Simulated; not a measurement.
# LiAcS2 in the NaFeO2-type structure

Computed with an electronic-structure code (plane waves, PAW, 600 eV cutoff): PBEsol, scalar-relativistic, no spin polarisation, Γ-centred 6×6×6 mesh, 0.05 eV Gaussian smearing; PAW files: the program's generated set soft_2.

```yaml
crystal:
  lattice:
    - [2.13222, 1.23104, 6.09257]
    - [-2.13222, 1.23104, 6.09257]
    - [0.00000, -2.46207, 6.09257]
  atoms:
    - { symbol: Li, position: [0.50000, 0.50000, 0.50000] }
    - { symbol: Ac, position: [0.00000, 0.00000, 0.00000] }
    - { symbol: S, position: [0.24475, 0.24475, 0.24475] }
    - { symbol: S, position: [0.75525, 0.75525, 0.75525] }
```

The structure was built from a prototype; whether the compound forms in it isn't claimed.

The run above is the reference. The same cell was run again with other input settings; several of them aren't fit for production, so the rows show the settings' effect and aren't properties of the material.

| keys changed | outcome | ΔE (meV/atom) | P (GPa) | gap on the mesh (eV) | cell moment (μB) | largest force component (eV/Å) | SCF iterations | rough core-seconds | new warnings |
| --- | --- | --- | --- | --- | --- | --- | --- | --- | --- |
| none (reference) | converged | 0.0 | -0.1 | 2.20 | – | 0.000 | – | – | – |
| accuracy: "low"; hamiltonian.hubbard: {"sites": [{"species": "Ac", "l": "f", "u_eff": 2.0}], "double_counting": "amf"} | converged | – | -0.1 | 2.21 | – | 0.003 | 8 | 20 | – |
| scf.lower_state_search: "light" | converged | 0.0 | -0.1 | 2.20 | – | 0.000 | 8 | 15 | – |
| accuracy: "low"; scf.mixing.preconditioner: "kerker" | converged | 0.0 | -0.1 | 2.20 | – | 0.000 | 9 | 16 | – |

These changes also left energy (to 0.1 meV/atom), pressure, gap, moment and forces as in the reference: scf.convergence.dr2_threshold: 1e-06 | crystal.symmetry: {"detect": false}.

ΔE is the energy with the smearing extrapolated to zero. It is left out where the change alters the Hamiltonian or the spin treatment. The varied runs start from atomic densities (corrected by the program's trained start where that serves), with the default search for lower states unless a row changes it.

Problem. What happens with these changes: scf.occupations.method: "gaussian" → "fermi_dirac"; scf.occupations.width: 0.05 → 0.15; kpoints.mp_grid.grid: [6, 6, 6] → [5, 5, 5]?

Solution. outcome converged, ΔE (meV/atom) 0.6, P (GPa) 0.0, gap on the mesh (eV) 2.33, largest force component (eV/Å) 0.001, SCF iterations 8, rough core-seconds 11.

Problem. What happens with these changes: hamiltonian.dispersion: "d3bjatm"; basis.ecutwfc: 600 → "29.4 Ry"?

Solution. outcome converged, P (GPa) -3.6, gap on the mesh (eV) 2.20, largest force component (eV/Å) 0.016, SCF iterations 8, rough core-seconds 12, new warnings cutoff below recommended.

The pair part of a dispersion correction pulls inward (a three-body part mostly pushes out), and in metals and ionic crystals with large ions it often overbinds.

2 further runs (cut off, refused for memory, with changed atoms or starts, or in doubt) are left out.

Of the reference: Kohn–Sham gaps of semilocal functionals lie under measured ones, often by a third or more. For elements this heavy, spin–orbit coupling would shift levels and gaps; it isn't included here.

Hardware for the timed runs behind this: 4 threads of Arm Neoverse N1. The hosts were shared with other jobs. The program was a development build.
